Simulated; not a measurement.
A starting guess for Hf3N4:

```xyz
14
Lattice="-3.3505 3.3505 3.3505 3.3505 -3.3505 3.3505 3.3505 3.3505 -3.3505" Properties=species:S:1:pos:R:3 pbc="T T T"
Hf     2.5129     0.0000     1.6752
Hf     1.6752     2.5129     0.0000
Hf     0.8376     0.0000     5.0258
Hf     5.0257     0.8376     0.0000
Hf     0.0000     1.6752     2.5129
Hf     0.0000     5.0257     0.8376
N      0.4222     0.4222     0.4222
N     -1.2531     1.2531     4.6036
N     -0.4222     2.9283     0.4222
N      4.6036    -1.2531     1.2531
N      0.4222    -0.4222     2.9283
N      2.0974     2.0974     2.0974
N      2.9283     0.4222    -0.4222
N      1.2531     4.6036    -1.2531
```

Problem. What pressure and largest force component does DFT-PBEsol with PAW potentials find here?

Solution. -2.1 GPa and 0.16 eV/Å.

Problem. Cell and atoms are relaxed under the start's symmetry. What changes?

Solution. The volume shrinks by 2.2 % and the energy changes by -8 meV/atom; space group I-43d. Structure at the end of this first relaxation, on a coarse k-mesh:
```xyz
14
Lattice="-3.3255 3.3255 3.3255 3.3255 -3.3255 3.3255 3.3255 3.3255 -3.3255" Properties=species:S:1:pos:R:3 pbc="T T T"
Hf     2.4941     0.0000     1.6628
Hf     1.6628     2.4941     0.0000
Hf     0.8314     0.0000     4.9883
Hf     4.9883     0.8314     0.0000
Hf     0.0000     1.6628     2.4941
Hf     0.0000     4.9883     0.8314
N      0.4638     0.4638     0.4638
N     -1.1990     1.1990     4.5245
N     -0.4638     2.8617     0.4638
N      4.5245    -1.1990     1.1990
N      0.4638    -0.4638     2.8617
N      2.1265     2.1265     2.1265
N      2.8617     0.4638    -0.4638
N      1.1990     4.5245    -1.1990
```

The PBEsol relaxation kept the symmetry of its start. The run is not spin-polarised. Spin–orbit coupling is left out wherever it is not named.

Potentials: the later of the program's two PAW sets.
